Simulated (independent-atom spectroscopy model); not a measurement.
Model calculation of the angle-resolved photoelectron peak ratio of a uniform film on a substrate, with effective attenuation lengths from TPP-2M inelastic mean free paths (nominal band gaps) corrected for elastic scattering by the single-scattering albedo, Dirac-Hartree-Slater cross sections, magic-angle geometry in the dipole approximation. Angles are from the surface normal. Film PbS (7.22 g/cm³) on Si (2.33 g/cm³), photon energy 9251.7 eV, peaks Pb 3p3/2 (film) and Si 1s (substrate).

Attenuation lengths: 8.30 nm for the film peak in the film, 9.75 nm for the substrate peak in the film and 12.1 nm in the substrate.

Question: The model is R = R∞·[1 − exp(−d/(L_f cos θ))]/exp(−d/(L_s cos θ)), with L_f and L_s the lengths of the film and substrate peaks in the film, and R∞ = 1.680 the ratio of the two bulk signals. How thick is the film?

```
emission angle (°)  film/substrate ratio
                 0                 0.590
                10                 0.600
                20                 0.633
                30                 0.694
                40                 0.799
                45                 0.877
                50                 0.981
                55                  1.13
```

Answer: d = 2.6 nm. At normal emission 1 − exp(−d/L_f) = 0.269 and exp(−d/L_s) = 0.766, which gives R ≈ 0.590.
